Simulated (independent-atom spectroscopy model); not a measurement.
Simulated survey. Each area is atoms × Dirac-Hartree-Slater cross section × dipole angular factor (unpolarised light) × TPP-2M mean free path, with flat transmission and tabulated elemental binding energies, so there are no chemical shifts. The TPP-2M gap parameter is set to 0, which shortens the paths if the solid is an insulator. Listed are full shells bound by more than 14 eV, with kinetic energy above 150 eV and area above 1 % of the strongest (a doublet is listed only if both partners pass the cuts on binding and kinetic energy, and then whole if its stronger partner passes 1 %); Auger lines and the 2s levels of N, O and F are left out, and shallow levels are bands in real solids. Conditions: photon energy 1253.6 eV, 90° between source and analyser; density 4.222 g/cm³.

Q: Every element of the compound shows at least one peak. Which elements are present, and in what ratio?

| binding energy (eV) | relative intensity |
| --- | --- |
| 18.3 | 1.6 |
| 22.7 | 1.5 |
| 34.8 | 1.2 |
| 47.2 | 6.0 |
| 77.5 | 24.5 |
| 79.8 | 16.9 |
| 82.3 | 2.7 |
| 161.3 | 18.1 |
| 172.4 | 8.7 |
| 232.3 | 7.5 |
| 294.6 | 9.7 |
| 297.3 | 5.0 |
| 378.6 | 7.6 |
| 638.7 | 23.3 |
| 649.9 | 11.8 |
| 685.4 | 70.9 |
| 726.6 | 100.0 |
| 740.5 | 67.0 |
| 769.1 | 8.7 |
| 1003.0 | 25.5 |
| 1071.0 | 9.3 |

In this model the signal per atom, relative to the largest, is 0.194 for the peak at 294.6, 1.00 for the peak at 726.6, 0.466 for the peak at 638.7, 0.236 for the peak at 685.4.

A: Cs₂KMnF₆. Assignments: 18.3 K 3p, 22.7 Cs 5s, 34.8 K 3s, 47.2 Mn 3p, 77.5 Cs 4d5/2, 79.8 Cs 4d3/2, 82.3 Mn 3s, 161.3 Cs 4p3/2, 172.4 Cs 4p1/2, 232.3 Cs 4s, 294.6 K 2p3/2, 297.3 K 2p1/2, 378.6 K 2s, 638.7 Mn 2p3/2, 649.9 Mn 2p1/2, 685.4 F 1s, 726.6 Cs 3d5/2, 740.5 Cs 3d3/2, 769.1 Mn 2s, 1003.0 Cs 3p3/2, 1071.0 Cs 3p1/2. Intensity over signal per atom gives K 9.7/0.194 ≈ 50, Cs 100.0/1.00 ≈ 100, Mn 23.3/0.466 ≈ 50, F 70.9/0.236 ≈ 300, in the ratio 1 : 2 : 1 : 6.
